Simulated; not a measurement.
According to r²SCAN in a plane-wave PAW code, Co in the nearly hcp (Mg type) structure (P-3m1) relaxes to a = 2.468 Å, c = 4.038 Å. Co has 12 nearest neighbours from 2.43 Å (anticuboctahedral).

Electronic character: metallic (no gap). The magnetic state found is ferromagnetic. The net moment is 1.74 μB per atom.

The bulk modulus is 215 GPa.

The cell lies within 0.15 Å of space group P6_3/mmc (hcp (Mg type)), but its close-packed layers are slightly paired along c, and the forces vanish there. Real hcp cobalt has evenly spaced layers, so the pairing is a result of this calculation, not a known property of cobalt. Symmetry was held in the r²SCAN relaxation. The final state is ferromagnetic, chosen from 5 collinear starts compared on coarse meshes (ties went to the first, and starts can fall back to one state), not a proven ground state. Textbook magnetic order: ferromagnetic. Other orbital occupations within this spin state were not tried. For itinerant 3d metals, meta-GGAs of the SCAN family and hybrids are commonly reported to give too large moments. Axis ratios of metals converge slowly with the k-mesh, so a and c are less sure than the volume.

Potentials: the later of the program's two PAW sets.
